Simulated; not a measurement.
An unnamed-code run. Input:

Unnamed-code input:
```yaml
crystal:
  lattice:
    - [5.167322852, 0.0, 0.0]
    - [-2.583661426, 4.4750328594, 0.0]
    - [0.0, 0.0, 2.9416040268]
  atoms:
    - { symbol: Hg, position: [0.3333333333, 0.6666666667, 0.5] }
    - { symbol: Hg, position: [0.6666666667, 0.3333333333, 0.5] }
    - { symbol: Hg, position: [0.0, 0.0, 0.0] }
kpoints:
  mp_grid: { grid: [9, 9, 14] }
basis: { xc_grid: 2 }
hamiltonian:
  xc: lda
  pseudopotentials: { kind: paw }
scf:
  occupations: { method: gaussian, width: 0.1 }
relax:
  f_tol: 0.01
  max_steps: 60
  cell: { stress_tol: 0.008 }
output: { eigenvalues: true }
```

Output (shortened):

```
Relaxation: its limit of steps is 60 (relax.max_steps)
Pseudopotentials: kind: paw
Pseudopotential: Hg, paw, valence charge 20
Functional definition: SPW92
Crystal: 3 atoms, lattice volume = 68.021 Å³
Basis set: ecut = 420 eV, 1287 PW (Γ), exchange–correlation on 72×72×40 points (8 copies of the dense FFT grid, shifted against one another)
Bands: 36, of which v1, the nominal top of the filled ones, is band 30 counted from 1 (29 counted from 0)
Symmetry: 24 space group operations
Space group: P6/mmm (ITA 191), of the structure as read, at distance tolerance 4.1e-5 Å
k-points: 96 of 1134
PAW frozen core: Hg, regenerated for the run's functional, and the local potential with it
Initial wavefunctions: pseudopotential atomic-orbital guess
Eigensolver: davidson
Functional: x = slater, c = lda
all-band conjugate gradients solve this SCF's bands
SCF 1 converged in 6 iterations: F = -40567.214374 eV  dr2 = 8.34e-8
relax step   1: F+E_penalty+E_count = -40567.21437442 eV  Δ(F+E_penalty+E_count) = +0.000e0 eV  max|allowed force component| = 6.168e-18 eV/Å  Δτ_max = 0.0000 Å  P = +0.106 GPa  Ω = 68.021 Å³  (6 SCF iters, dr2 threshold 1.00e-7 eV, accepted)
density extrapolation: transplant  |δρ|_rms = 1.543e-2 e/Å³  SAD shift = 7.498e-3 e/Å³
Crystal: 3 atoms, lattice volume = 68.165 Å³
Basis set: ecut = 420 eV, 1311 PW (Γ), exchange–correlation on 72×72×40 points (8 copies of the dense FFT grid, shifted against one another)
Initial density: handed on by an earlier stage of this run
Initial wavefunctions: those handed on with the density
SCF 2 converged in 4 iterations: F = -40567.215146 eV  dr2 = 1.37e-7
relax step   2: F+E_penalty+E_count = -40567.21514602 eV  Δ(F+E_penalty+E_count) = -7.716e-4 eV  max|allowed force component| = 3.855e-17 eV/Å  Δτ_max = 0.0000 Å  P = -0.004 GPa  Ω = 68.165 Å³  energy of the carried Pulay correction = -3.385e-5 eV  (4 SCF …
density extrapolation: transplant  |δρ|_rms = 1.531e-2 e/Å³  SAD shift = 3.310e-2 e/Å³
Crystal: 3 atoms, lattice volume = 67.707 Å³
Basis set: ecut = 420 eV, 1313 PW (Γ), exchange–correlation on 72×72×40 points (8 copies of the dense FFT grid, shifted against one another)
SCF 3 converged in 5 iterations: F = -40567.215712 eV  dr2 = 1.46e-7
relax step   3: F+E_penalty+E_count = -40567.21571229 eV  Δ(F+E_penalty+E_count) = -5.663e-4 eV  max|allowed force component| = 1.203e-16 eV/Å  Δτ_max = 0.0000 Å  P = +0.306 GPa  Ω = 67.707 Å³  energy of the carried Pulay correction = +7.376e-5 eV  (5 SCF …
density extrapolation: transplant  |δρ|_rms = 1.533e-2 e/Å³  SAD shift = 1.224e-2 e/Å³
Crystal: 3 atoms, lattice volume = 68.209 Å³
SCF 4 converged in 4 iterations: F = -40567.216089 eV  dr2 = 1.77e-7
relax step   4: F+E_penalty+E_count = -40567.21608857 eV  Δ(F+E_penalty+E_count) = -3.763e-4 eV  max|allowed force component| = 5.860e-17 eV/Å  Δτ_max = 0.0000 Å  P = -0.043 GPa  Ω = 68.209 Å³  energy of the carried Pulay correction = -4.432e-5 eV  (4 SCF …
density extrapolation: transplant  |δρ|_rms = 1.513e-2 e/Å³  SAD shift = 2.046e-3 e/Å³
Crystal: 3 atoms, lattice volume = 68.145 Å³
the search or the solves at the SCF's close seem to have found levels that the self-consistency loop had missed (the run counts 1) …
SCF 5 converged in 5 iterations: F = -40567.216118 eV  dr2 = 1.62e-9
relax step   5: F+E_penalty+E_count = -40567.21611821 eV  Δ(F+E_penalty+E_count) = -2.964e-5 eV  max|allowed force component| = 3.701e-17 eV/Å  Δτ_max = 0.0000 Å  P =  0.000 GPa  Ω = 68.145 Å³  energy of the carried Pulay correction = -2.926e-5 eV  (5 SCF …
density extrapolation: transplant  |δρ|_rms = 1.517e-2 e/Å³  SAD shift = 6.321e-4 e/Å³
Crystal: 3 atoms, lattice volume = 68.143 Å³
SCF 6 converged in 8 iterations: F = -40567.216119 eV  dr2 = 7.50e-14
relax step   6: F+E_penalty+E_count = -40567.21611927 eV  Δ(F+E_penalty+E_count) = -1.064e-6 eV  max|allowed force component| = 7.710e-17 eV/Å  Δτ_max = 0.0000 Å  P = +0.001 GPa  Ω = 68.143 Å³  energy of the carried Pulay correction = -2.888e-5 eV  (8 SCF iters, accepted)
Crystal: 3 atoms, lattice volume = 68.143 Å³
Initial wavefunctions: pseudopotential atomic-orbital guess (no wavefunctions were taken with the density)
SCF 7 converged in 5 iterations: F = -40567.216132 eV  dr2 = 6.23e-13
relax step   7: F+E_penalty+E_count = -40567.21613181 eV  Δ(F+E_penalty+E_count) = -1.253e-5 eV  max|allowed force component| = 8.172e-17 eV/Å  Δτ_max = 0.0000 Å  P = +0.000 GPa  Ω = 68.143 Å³  stress off target by 3.77e-3 GPa  SCF on the basis re-selected at …
SCF converged after 5 iterations
Stability not checked: this state was not tested for a lower state beside it, because too few of the mixer's solves of this state at the end of the SCF gave a …
Free energy (F): -40567.216132 eV
Harris-Foulkes:  -40567.216132 eV  (|F-HF|=7.28e-12)
Internal energy: -40567.212437 eV  (E = F + TS)
E sigma→0 (E₀):  -40567.214285 eV
Entropy (-TS):   -0.003695 eV (-1.232 meV/atom)
Fermi energy:    15.118920 eV
--- Per-component energies (eV) ---
  E_band       = -1141.392475
  E_kinetic    = 1816.185055
  E_local      = -7342.630285  (includes V_loc(G=0)·N_el)
  E_nonlocal   = 240.570410
  E_hartree    = 3139.460205
  E_xc         = -658.522906
  E_vxc        = -788.110152  (∫ρ·V_xc dr)
  E_paw        = -28966.661275  (= ΣΔE_a)
  E_vpaw       = -1346.330424  (= ΣTr[D̂ρ^β])
  E_aug_tail   = 0.002514  (compensation charges beyond the density's cutoff)
  E_ewald      = -8797.344435
  E_core_change = 1.728278  (= ΣΔE_core)
  E_smearing   = -0.003695  (= −TS)
  E_closure    = 0.000000  (closes the sum)
  Σ components = -40567.216132   (vs F -40567.216132, Δ=0.00e0)
--- Forces (eV/Å), atoms counted from 1 ---
  atom   1  Hg     0.00000000     0.00000000     0.00000000
  atom   2  Hg     0.00000000     0.00000000     0.00000000
  atom   3  Hg     0.00000000     0.00000000     0.00000000
  max |Σ_I F_I| component: 6.48e-17 eV/Å
--- Stress (GPa, compression-positive) ---
        0.002132       0.000000       0.000000
        0.000000       0.002132       0.000000
        0.000000       0.000000      -0.003772
  P = ⅓ Tr σ = 0.0002 GPa (0.002 kbar)
  The stress holds the Pulay correction. Without it, at fixed plane waves, as pw.x and ABINIT print it: P = -0.0374 GPa
  The stress includes an estimate of the error left by incomplete SCF convergence (largest component 0.0000 GPa).
--- Band table (eV; the first three rows and the last of 96) ---
  k-point 0: bands = ["-99.8317", "-99.8293", "-99.6604", "-48.1409", "-48.1409", "-48.1021", "-48.1021", "-48.0955", "-48.0892", "-47.9447", "-47.9447", "-47.9355", "5.7762", "6.9689", "7.5335", "7.7874", "8.0702", "8.0702", "8.2462", "8.2462", "8.4281", …
  k-point 1: bands = ["-99.8316", "-99.8292", "-99.6603", "-48.1407", "-48.1407", "-48.1019", "-48.1019", "-48.0980", "-48.0917", "-47.9446", "-47.9446", "-47.9380", "5.8783", "7.0499", "7.6355", "7.8575", "8.0618", "8.0618", "8.2064", "8.2064", "8.3406", …
  k-point 2: bands = ["-99.8314", "-99.8290", "-99.6601", "-48.1401", "-48.1401", "-48.1050", "-48.1013", "-48.1013", "-48.0986", "-47.9450", "-47.9441", "-47.9441", "6.1667", "7.2839", "7.9286", "7.9911", "7.9911", "8.0720", "8.0970", "8.0970", "8.2234", …
  k-point 95: bands = ["-99.8291", "-99.8291", "-99.6590", "-48.1424", "-48.1424", "-48.1405", "-48.1174", "-48.1174", "-48.0945", "-47.9854", "-47.9412", "-47.9412", "7.1228", "7.6229", "7.6794", "7.6794", "7.8600", "7.8600", "8.1171", "8.1171", "8.5796", …
  band table: 36 of 36 bands, residual norms ≤ 1.0e-3 eV
--- Relaxed structure (6 steps of the walk, 6 accepted, 1 SCFs on fresh bases) ---
  F+E_penalty+E_count = -40567.21613181 eV   max|allowed force component| = 8.172e-17 eV/Å   (the final SCF, on the basis selected at the relaxed cell)
to start a new deck from the relaxed geometry:
  cell:  # Å, volume = 68.1432 Å³
    - [5.129779271123267, 0.0, 0.0]
    - [-2.5648896355616335, 4.44251916459957, 0.0]
    - [0.0, 0.0, 2.9901626827621293]
  atoms:
    - { symbol: Hg, position: [0.33333333333333326, 0.6666666666666665, 0.5] }
    - { symbol: Hg, position: [0.6666666666666665, 0.33333333333333326, 0.5] }
    - { symbol: Hg, position: [0.0, 0.0, 0.0] }
```

Cost: roughly 60 core-seconds on shared cores.

The first step of the workflow began from a Materials Project structure, measured or hypothetical; the Crystallography Open Database files this formula in space group No. 191, but the cells were not matched. It is not the usual solid phase (space group No. 166). The cell was relaxed with LDA under the symmetry of its start; whether a distortion lowers the energy is not shown. The substance is a gas or liquid at ambient conditions. Spin–orbit coupling is left out wherever it is not named.

Potentials: the later of the program's two PAW sets.

The unnamed code is a plane-wave DFT program.
